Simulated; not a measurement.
Phonons of a relaxed structure of Ti by density-functional perturbation theory (low response-accuracy setting, no LO–TO term) at Γ and zone-boundary points with q components 0 or ½ of the primitive reciprocal vectors. Calculation: r2SCAN (plane waves to 500 eV, PAW, scalar-relativistic). Γ-centred k-mesh 18×18×10, Fermi–Dirac smearing 0.05 eV. The values are rounded to 5 cm⁻¹; in metals and narrow-gap cells they move by 10 % and more with mesh and smearing.

```
CELL_PARAMETERS angstrom
      2.93631     0.00000     0.00000
     -1.46815     2.54292     0.00000
      0.00000     0.00000     4.63695
ATOMIC_POSITIONS crystal
  Ti 0.33333 0.66667 0.25000
  Ti 0.66667 0.33333 0.75000
```

Space group P6₃/mmc (No. 194), hcp (Mg type).

Q: Is this structure dynamically stable at those wavevectors?

A: No instability shows at these points (nothing beyond 15i cm⁻¹, the threshold used here). Other wavevectors were not sampled, so this does not prove stability.

Q: Give the phonon wavenumbers.

A: 
```json
[
 {"q": "Γ", "wavenumbers (cm⁻¹; i marks imaginary)": "0 (×3), 145 (×2), 170"},
 {"q": "M (½, 0, 0)", "wavenumbers (cm⁻¹; i marks imaginary)": "110, 120, 215, 240, 255, 260"},
 {"q": "A (0, 0, ½)", "wavenumbers (cm⁻¹; i marks imaginary)": "105 (×4), 190 (×2)"},
 {"q": "L (½, 0, ½)", "wavenumbers (cm⁻¹; i marks imaginary)": "185 (×2), 190 (×2), 290 (×2)"}
]
```

No spin polarisation in the result.
